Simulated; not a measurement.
Co$_{6}$W$_{7}$:
```yaml
crystal:
  lattice:
    - [2.40114, 1.38630, 8.65219]
    - [-2.40114, 1.38630, 8.65219]
    - [0.00000, -2.77260, 8.65219]
  atoms:
    - { symbol: W, position: [0.00000, 0.00000, 0.00000] }
    - { symbol: Co, position: [0.09119, 0.09119, 0.58155] }
    - { symbol: Co, position: [0.90881, 0.90881, 0.41845] }
    - { symbol: Co, position: [0.58155, 0.09119, 0.09119] }
    - { symbol: Co, position: [0.41845, 0.90881, 0.90881] }
    - { symbol: Co, position: [0.09119, 0.58155, 0.09119] }
    - { symbol: Co, position: [0.90881, 0.41845, 0.90881] }
    - { symbol: W, position: [0.16435, 0.16435, 0.16435] }
    - { symbol: W, position: [0.83565, 0.83565, 0.83565] }
    - { symbol: W, position: [0.34721, 0.34721, 0.34721] }
    - { symbol: W, position: [0.65279, 0.65279, 0.65279] }
    - { symbol: W, position: [0.45080, 0.45080, 0.45080] }
    - { symbol: W, position: [0.54920, 0.54920, 0.54920] }
```

Relaxed with PBE. Special points in fractions of this cell's reciprocal vectors: Γ (0.000, 0.000, 0.000); T (0.500, 0.500, 0.500); H2 (0.816, 0.184, 0.500); H0 (0.500, -0.184, 0.184); L (0.500, 0.000, 0.000); S0 (0.342, -0.342, 0.000); S2 (0.658, 0.000, 0.342); F (0.500, 0.000, 0.500).

Q: List the band energies nearest the Fermi level at these points for the unnamed program at the PBE level (PAW).

A: In eV from the Fermi level; about four levels below and three above (degenerate sets whole), none deeper than 8.9 eV; points with the same levels are listed once.

```json
[
 {"k": "Γ", "below": "-0.16 -0.16 0.00 0.00", "above": "0.39 0.50 0.50"},
 {"k": "T", "below": "-0.74 -0.74 -0.69 -0.69", "above": "0.08 0.08 0.30 0.30"},
 {"k": "H2", "below": "-0.35 -0.31 -0.24 -0.03", "above": "0.12 0.25 0.42"},
 {"k": "L", "below": "-0.42 -0.27 -0.15 -0.14", "above": "0.15 0.39 0.68"},
 {"k": "S0", "below": "-0.45 -0.24 -0.22 -0.05", "above": "0.22 0.29 0.30"},
 {"k": "F", "below": "-0.33 -0.33 -0.07 -0.06", "above": "0.07 0.36 0.56"}
]
```

Space group R-3m. The start of the workflow was typed in or built on a structure type; neither database checked (COD, Materials Project) lists it. Whether it is the stable phase at ambient conditions was not checked. The PBE relaxation kept the symmetry of its start; whether a distortion lowers the energy is not shown. The workflow began spin-polarised and lost its moments. Spin–orbit coupling is left out wherever it is not named.

Potentials: the earlier of the program's two PAW sets.
